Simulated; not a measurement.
Each is relaxed and computed with an electronic-structure code at the LDA level (PAW). Which is the only one with a gap?
A. BaHfO3, cubic perovskite
B. HfSi, Pnma (Si on 4c, Hf on 4c)
C. HfB, rock salt
D. HfB2, P6/mmm (Hf on 1a, B on 2d)

A, BaHfO3, cubic perovskite. BaHfO3: gap 3.57 eV (indirect); HfB2: metal; HfSi: metal; HfB: metal. Standing as an ambient phase not checked: HfSi, Pnma (Si on 4c, Hf on 4c); HfB, rock salt. All cells were relaxed under the symmetry of their starts (and spin orders); stability against distortions was not tested throughout. Rows with no word on spin ran without spin polarisation. Spin–orbit coupling is left out wherever it is not named.

Potentials: the later of the program's two PAW sets.
